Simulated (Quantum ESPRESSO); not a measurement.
## Band energies of HgO

```
CELL_PARAMETERS angstrom
      6.67108     0.00000     0.00000
      0.00000     5.61052     0.00000
      0.00000     0.00000     3.62338
ATOMIC_POSITIONS crystal
  O  0.86320 0.75000 0.07573
  O  0.13680 0.25000 0.92427
  O  0.63680 0.25000 0.57573
  O  0.36320 0.75000 0.42427
  Hg 0.61468 0.75000 0.74730
  Hg 0.38532 0.25000 0.25270
  Hg 0.88532 0.25000 0.24730
  Hg 0.11468 0.75000 0.75270
```

norm-conserving PBEsol (Quantum ESPRESSO, 84 Ry, no spin-orbit coupling); path ΓXSYΓZURTZ,YT,UX,SR; energies in eV from the valence-band maximum.

```csv
k (1/Å),point,band 48,band 49,band 50,band 51,band 52,band 53,band 54,band 55
0.00,Γ,-1.88,-1.16,-1.07,-0.77,-0.71,1.22,2.69,4.34
0.65,,-1.67,-1.64,-1.58,-0.80,-0.56,2.64,4.25,4.56
0.87,X,-1.91,-1.53,-1.53,-0.68,-0.68,3.71,3.71,4.47
1.43,S,-2.55,-0.60,-0.60,-0.13,-0.13,4.01,4.01,4.26
2.12,,-1.91,-0.56,-0.56,-0.02,-0.02,1.76,1.76,3.94
2.29,Y,-2.04,-0.37,-0.37,-0.07,-0.07,1.73,1.73,3.62
2.67,,-1.93,-0.93,-0.87,-0.64,-0.52,1.23,2.58,4.24
2.85,Γ,-1.88,-1.16,-1.07,-0.77,-0.71,1.22,2.69,4.34
3.32,Z,-1.36,-1.18,-1.18,-0.73,-0.73,2.46,2.46,4.24
3.50,,-1.49,-1.28,-1.28,-0.75,-0.75,2.60,2.60,4.34
4.02,,-1.59,-1.51,-1.51,-0.94,-0.94,3.11,3.11,3.74
4.19,U,-1.51,-1.43,-1.43,-0.98,-0.98,3.06,3.06,3.52
4.75,R,-1.66,-0.64,-0.64,-0.64,-0.64,3.39,3.39,3.39
5.19,,-1.77,-0.55,-0.55,-0.55,-0.55,3.52,3.52,3.52
5.62,T,-1.44,-0.49,-0.49,-0.49,-0.49,2.93,2.93,2.93
5.76,,-1.39,-0.80,-0.80,-0.39,-0.39,2.64,2.64,3.34
6.18,Z,-1.36,-1.18,-1.18,-0.73,-0.73,2.46,2.46,4.24
6.18,Y,-2.04,-0.37,-0.37,-0.07,-0.07,1.73,1.73,3.62
6.65,T,-1.44,-0.49,-0.49,-0.49,-0.49,2.93,2.93,2.93
6.65,U,-1.51,-1.43,-1.43,-0.98,-0.98,3.06,3.06,3.52
7.12,X,-1.91,-1.53,-1.53,-0.68,-0.68,3.71,3.71,4.47
7.12,S,-2.55,-0.60,-0.60,-0.13,-0.13,4.01,4.01,4.26
7.59,R,-1.66,-0.64,-0.64,-0.64,-0.64,3.39,3.39,3.39
```

The PBEsol gap is indirect, 1.20 eV, from 60 % of the way from S to Y to 25 % of the way from Γ to X; the smallest direct gap is 1.51 eV. Another conduction extremum on the path lies within 0.02 eV, too close to call.

Spin-orbit coupling is left out, which matters for elements this heavy: edges can move by tenths of an eV.

Geometry relaxed with PBE+D3(BJ).

Letters of k points follow the standard setting of the lattice, whose axes may be ordered differently from the printed cell.
